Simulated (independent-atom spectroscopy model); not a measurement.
X-ray reflectivity of Si / MgO

Calculated: specular X-ray reflectivity by Parratt recursion with Névot-Croce roughness and Henke factors; no beam divergence or background; θ is the grazing angle of incidence, not 2θ. Photon energy 17479.3 eV; layers from the top.

| layer | density (g/cm³) | thickness (nm) | roughness of its top (nm) |
| --- | --- | --- | --- |
| Si | 2.31 | 3.34 | 0.3 |
| MgO | 3.58 | substrate | 0.57 |

(θ (°), log₁₀ R): (0.100, 0.00), (0.150, -1.20), (0.200, -2.20), (0.250, -3.01), (0.300, -3.70), (0.350, -3.89), (0.400, -3.83), (0.450, -3.82), (0.500, -3.88), (0.550, -3.98), (0.600, -4.13), (0.650, -4.32), (0.700, -4.55), (0.750, -4.80), (0.800, -5.07), (0.850, -5.32), (0.900, -5.50), (0.950, -5.60), (1.000, -5.64), (1.050, -5.68), (1.100, -5.74), (1.150, -5.83), (1.200, -5.94), (1.250, -6.07), (1.300, -6.21), (1.350, -6.36), (1.400, -6.50), (1.450, -6.64), (1.500, -6.75), (1.550, -6.86), (1.600, -6.96), (1.650, -7.06), (1.700, -7.17), (1.750, -7.28), (1.800, -7.39), (1.850, -7.51), (1.900, -7.63), (1.950, -7.75), (2.000, -7.87), (2.050, -7.99), (2.100, -8.11), (2.150, -8.23), (2.200, -8.35), (2.250, -8.47), (2.300, -8.59), (2.350, -8.72), (2.400, -8.84), (2.450, -8.97)

The reflectivity stays below one half from 0.15° on. Away from its ends the grid shows 1 minimum deeper than 0.02 in log₁₀ R, and log₁₀ R is -9.0 at 2.45°.
